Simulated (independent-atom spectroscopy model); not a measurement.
# X-ray reflectivity of C / Au / WSe₂ / Fe / InP

Model calculation of the specular X-ray reflectivity by Parratt recursion with Névot-Croce roughness and Henke factors; no beam divergence or background; θ is the grazing angle of incidence, not 2θ. Photon energy 8047.8 eV; layers from the top.

```tsv
layer	density (g/cm³)	thickness (nm)	roughness of its top (nm)
C	2.13	19.6	0.32
Au	17.25	6.5	0.14
WSe₂	8.25	5.89	0.64
Fe	7.4	36.7	0.65
InP	4.81	substrate	0.87
```

| θ (°) | log₁₀ R |
| --- | --- |
| 0.06 | 0.00 |
| 0.07 | 0.00 |
| 0.08 | 0.00 |
| 0.09 | 0.00 |
| 0.1 | 0.00 |
| 0.11 | 0.00 |
| 0.12 | 0.00 |
| 0.13 | 0.00 |
| 0.14 | 0.00 |
| 0.15 | 0.00 |
| 0.16 | 0.00 |
| 0.17 | 0.00 |
| 0.18 | 0.00 |
| 0.19 | 0.00 |
| 0.2 | 0.00 |
| 0.21 | -0.01 |
| 0.22 | -0.01 |
| 0.23 | -0.01 |
| 0.24 | -0.02 |
| 0.25 | -0.03 |
| 0.26 | -0.04 |
| 0.27 | -0.06 |
| 0.28 | -0.07 |
| 0.29 | -0.08 |
| 0.3 | -0.08 |
| 0.31 | -0.07 |
| 0.32 | -0.07 |
| 0.33 | -0.07 |
| 0.34 | -0.07 |
| 0.35 | -0.07 |
| 0.36 | -0.08 |
| 0.37 | -0.09 |
| 0.38 | -0.11 |
| 0.39 | -0.13 |
| 0.4 | -0.16 |
| 0.41 | -0.19 |
| 0.42 | -0.22 |
| 0.43 | -0.24 |
| 0.44 | -0.27 |
| 0.45 | -0.29 |
| 0.46 | -0.31 |
| 0.47 | -0.32 |
| 0.48 | -0.33 |
| 0.49 | -0.33 |
| 0.5 | -0.35 |
| 0.51 | -0.37 |
| 0.52 | -0.40 |
| 0.53 | -0.43 |
| 0.54 | -0.46 |
| 0.55 | -0.49 |

The reflectivity stays below one half from 0.46° on. Away from its ends the grid shows no minima deeper than 0.02 in log₁₀ R, and log₁₀ R is -0.5 at 0.55°.
